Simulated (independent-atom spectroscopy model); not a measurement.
Model calculation of the angle-resolved photoelectron peak ratio of a uniform film on a substrate, with effective attenuation lengths from TPP-2M inelastic mean free paths (nominal band gaps) corrected for elastic scattering by the single-scattering albedo, Dirac-Hartree-Slater cross sections, magic-angle geometry in the dipole approximation. Angles are from the surface normal. Film PbS (6.98 g/cm³) on SiO₂ (2.2 g/cm³), photon energy 5414.7 eV, peaks Pb 3d5/2 (film) and Si 1s (substrate).

Attenuation lengths: 4.36 nm for the film peak in the film, 5.19 nm for the substrate peak in the film and 8.08 nm in the substrate.

**Question.** The model is R = R∞·[1 − exp(−d/(L_f cos θ))]/exp(−d/(L_s cos θ)), with L_f and L_s the lengths of the film and substrate peaks in the film, and R∞ = 2.689 the ratio of the two bulk signals. How thick is the film?

| emission angle (°) | film/substrate ratio |
| --- | --- |
| 0 | 0.815 |
| 10 | 0.828 |
| 20 | 0.872 |
| 30 | 0.955 |
| 40 | 1.10 |
| 45 | 1.20 |
| 50 | 1.34 |
| 55 | 1.53 |

**Answer.** d = 1.2 nm. At normal emission 1 − exp(−d/L_f) = 0.240 and exp(−d/L_s) = 0.794, which gives R ≈ 0.815.
